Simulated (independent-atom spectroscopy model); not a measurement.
## Ion backscattering of NdPd

Material: NdPd, density 8.562 g/cm³ (from a DFT-relaxed cell). Calculated for a thin film: kinematic factor at the mean atomic weight, Rutherford cross section in the laboratory frame with L'Ecuyer screening, area = atoms × cross section. Energy loss, isotope splitting and nuclear resonances are left out, resolution is ideal, and atoms about as light as the ion give no peak.

Input settings:

```yaml
task: "rbs"
elements: ["Nd", "Pd"]
counts: [1, 1]
density: 8.562   # g/cm^3
ion: "He"
ion_energy: 2.0   # MeV
scattering_angle: 165   # deg
```

Conditions: 2 MeV ⁴He ions, scattering angle 165°.

| energy (keV) | assignment | relative intensity | kinematic factor | cross section (b/sr) |
| --- | --- | --- | --- | --- |
| 1725 | Pd | 58.9 | 0.8625 | 2.81 |
| 1793 | Nd | 100.0 | 0.8966 | 4.76 |

Task: How do the shares of the listed intensity compare with the atomic fractions?

Result: Nd: 62.9 % of the intensity, 50.0 % of the atoms; Pd: 37.1 % of the intensity, 50.0 % of the atoms. The Rutherford cross section grows roughly as Z².
